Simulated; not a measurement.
Stress against strain in ZrZn

```yaml
crystal:
  lattice:
    - [3.33600, 0.00000, 0.00000]
    - [0.00000, 3.33600, 0.00000]
    - [0.00000, 0.00000, 3.33600]
  atoms:
    - { symbol: Zr, position: [0.50000, 0.50000, 0.50000] }
    - { symbol: Zn, position: [0.00000, 0.00000, 0.00000] }
```

Atoms are numbered in the order listed.

The cell comes from COD entry 1540230, which wasn't checked; take it as a given geometry.

These are results of DFT, PBEsol, all-electron LAPW, scalar-relativistic, not measurements.

Sampling and basis: a Γ-centred 10×10×10 k mesh, Fermi–Dirac smearing of 0.08 eV, basis error target 0.5 meV/atom, no spin polarisation.

The strain is applied along the Cartesian axes of the cell as listed (the other components stay zero). Fractional coordinates are held (clamped ions).

σ is the change of stress from the unstrained cell, whose pressure is -4.25 GPa (positive in compression); in σ tension is positive, so slopes are stress–strain coefficients at that pressure. In a metal the k mesh adds noise.

Only quantities that a quadratic follows smoothly over the whole series are listed; rougher ones are left out.

| εxx = εyy | σzz (GPa) | σxx (GPa) |
| --- | --- | --- |
| -0.0200 | -3.82 | -4.69 |
| -0.0100 | -1.80 | -2.24 |
| 0.0000 | 0.00 | 0.00 |
| 0.0200 | 3.08 | 3.85 |

Problem. Fit the series and read off the stiffness at zero strain.

Solution. Least-squares fits y = p0 + p1 x + p2 x² to the rows give σzz (GPa): p1 = 172, p2 = -940; σxx (GPa): p1 = 213, p2 = -1100. So 2 C12 = 172 GPa and C11 + C12 = 213 GPa.

Problem. One run, at εxx = εyy = 0.0100, is withheld. Predict its row.

Solution. The fits give 1.64, 2.03; the run gave 1.62, 2.03.

Timing: 5 timed runs behind this (inputs of 2 atoms) took 26 to 28 s of wall time each (median 27 s), on one thread of Arm Neoverse V2 or Intel Xeon Platinum 8488C (Sapphire Rapids). Launch command: `dft run input.yaml --threads 1 --pin off --max-ram 3072MiB --backend cpu --events-out ev --progress --plain --runs-dir out`. The hosts were shared, so the times are rough. The program was a development build.
